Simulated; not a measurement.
TiPbO3:
```yaml
crystal:
  lattice:
    - [3.93556, 0.00000, 0.00000]
    - [0.00000, 3.93556, 0.00000]
    - [0.00000, 0.00000, 3.93556]
  atoms:
    - { symbol: Ti, position: [0.50000, 0.50000, 0.50000] }
    - { symbol: Pb, position: [0.00000, 0.00000, 0.00000] }
    - { symbol: O, position: [0.50000, 0.00000, 0.50000] }
    - { symbol: O, position: [0.00000, 0.50000, 0.50000] }
    - { symbol: O, position: [0.50000, 0.50000, 0.00000] }
```

This is the r²SCAN-relaxed structure.

### Question
All from the unnamed program at the r²SCAN level (PAW), unless another level is named. Predict the band gap.

### Answer
1.93 eV (smallest direct gap 1.93 eV).

### Question
Predict the gap with spin–orbit coupling.

### Answer
1.89 eV.

### Question
Next, the HSE06 gap on the r²SCAN cell?

### Answer
2.73 eV.

### Question
And the electron effective mass, band 1 of 3 at the edge?

### Answer
1.0 along [110], 0.78 along [111] (mₑ).

### Question
Next, the conduction-band minimum?

### Answer
at Γ.

Space group Pm-3m (cubic perovskite). This is a known high-temperature phase of the composition, computed here at zero pressure and temperature. The cell was relaxed with r²SCAN under the symmetry of its start. At this level the phase is dynamically unstable (imaginary phonons). No spin polarisation was allowed. Spin–orbit coupling is left out wherever it is not named.

Potentials: the earlier of the program's two PAW sets.
